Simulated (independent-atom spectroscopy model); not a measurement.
# X-ray reflectivity of TiSi₂ / MgO

Simulated: specular X-ray reflectivity by Parratt recursion with Névot-Croce roughness and Henke factors; no beam divergence or background; θ is the grazing angle of incidence, not 2θ. Photon energy 8047.8 eV; layers from the top.

```
layer  density (g/cm³)  thickness (nm)  roughness of its top (nm)
TiSi₂             3.92            26.6                       0.46
  MgO             3.58       substrate                       0.37
```

| θ (°) | log₁₀ R |
| --- | --- |
| 0.09 | -0.01 |
| 0.13 | -0.02 |
| 0.17 | -0.03 |
| 0.21 | -0.05 |
| 0.25 | -0.08 |
| 0.29 | -0.38 |
| 0.33 | -1.06 |
| 0.37 | -1.30 |
| 0.41 | -1.58 |
| 0.45 | -1.89 |
| 0.49 | -1.99 |
| 0.53 | -2.15 |
| 0.57 | -2.40 |
| 0.61 | -2.52 |
| 0.65 | -2.57 |
| 0.69 | -2.73 |
| 0.73 | -2.93 |
| 0.77 | -2.98 |
| 0.81 | -3.02 |
| 0.85 | -3.18 |
| 0.89 | -3.35 |
| 0.93 | -3.37 |
| 0.97 | -3.41 |
| 1.01 | -3.56 |
| 1.05 | -3.71 |
| 1.09 | -3.72 |
| 1.13 | -3.74 |
| 1.17 | -3.89 |
| 1.21 | -4.03 |
| 1.25 | -4.04 |
| 1.29 | -4.05 |
| 1.33 | -4.18 |
| 1.37 | -4.33 |
| 1.41 | -4.34 |
| 1.45 | -4.34 |
| 1.49 | -4.46 |
| 1.53 | -4.62 |
| 1.57 | -4.62 |
| 1.61 | -4.61 |
| 1.65 | -4.73 |

The reflectivity stays below one half from 0.29° on. Away from its ends the grid shows no minima deeper than 0.02 in log₁₀ R, and log₁₀ R is -4.7 at 1.65°.
